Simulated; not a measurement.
NaCl:
```cif
data_ClNa
_chemical_formula_sum 'Cl1 Na1'
_space_group_name_H-M_alt 'P 1'
_space_group_IT_number 1
_cell_length_a 4.02734
_cell_length_b 4.02734
_cell_length_c 4.02734
_cell_angle_alpha 60.000
_cell_angle_beta 60.000
_cell_angle_gamma 60.000
loop_
_space_group_symop_operation_xyz
  'x, y, z'
loop_
_atom_site_label
_atom_site_type_symbol
_atom_site_fract_x
_atom_site_fract_y
_atom_site_fract_z
_atom_site_occupancy
Cl1 Cl 0.00000 0.00000 0.00000 1
Na1 Na 0.50000 0.50000 0.50000 1
```

A property workflow with PBE (plane waves, PAW), all on one shared machine, so costs are rough. They are CPU times relative to one bare SCF run on the 8×8×8 mesh. The SCF meshes are nearly alike, so the spread comes mostly from what each step does beyond one SCF run.

| step | k-mesh, cutoff | relative cost |
|---|---|---|
| first relaxation (coarse mesh) | 7×7×7, 420 eV | (withheld) |
| final relaxation | 8×8×8, 420 eV | 4 |
| SCF, bands and DOS | 8×8×8 (DOS: 13×13×13), 420 eV | (withheld) |
| effective masses | 8×8×8, 420 eV | 2 |
| six volumes for the equation of state | 8×8×8, 420 eV | 6 |

Problem. Estimate the withheld costs.

Solution. 
- first relaxation (coarse mesh), relative cost: 3
- SCF, bands and DOS, relative cost: 8

Space group Fm-3m (rock salt). The cell was relaxed with PBE under the symmetry of its start.

Potentials: the later of the program's two PAW sets.
